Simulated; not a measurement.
Given:

ScCuO2:
```cif
data_CuO2Sc
_chemical_formula_sum 'Sc1 Cu1 O2'
_space_group_name_H-M_alt 'P 1'
_space_group_IT_number 1
_cell_length_a 5.98170
_cell_length_b 5.98170
_cell_length_c 5.98170
_cell_angle_alpha 31.255
_cell_angle_beta 31.255
_cell_angle_gamma 31.255
loop_
_space_group_symop_operation_xyz
  'x, y, z'
loop_
_atom_site_label
_atom_site_type_symbol
_atom_site_fract_x
_atom_site_fract_y
_atom_site_fract_z
_atom_site_occupancy
Sc1 Sc 0.50000 0.50000 0.50000 1
Cu1 Cu 0.00000 0.00000 0.00000 1
O1 O 0.89259 0.89259 0.89259 1
O2 O 0.10741 0.10741 0.10741 1
```

This is the HSE06-relaxed structure.

Q: All from plane-wave PAW HSE06, unless another level is named. Give the band gap.

A: 3.63 eV (indirect).

Q: And the smallest direct gap on the standard path?

A: 3.68 eV.

Q: Give the conduction-band minimum.

A: at L (3 equivalent valleys).

Space group R-3m. The first step of the workflow began from a Materials Project structure, measured or hypothetical; the Crystallography Open Database files this formula in space group No. 166, but the cells were not matched. Whether it is the stable phase at ambient conditions was not checked. The cell was relaxed with HSE06 under the symmetry of its start; its stability against distortions is not shown here. No spin polarisation was allowed. The hybrid was solved on a coarse mesh, the path and, where they were found, the r²SCAN edge points; its band edges are the extreme levels among these.

Potentials: the later of the program's two PAW sets.
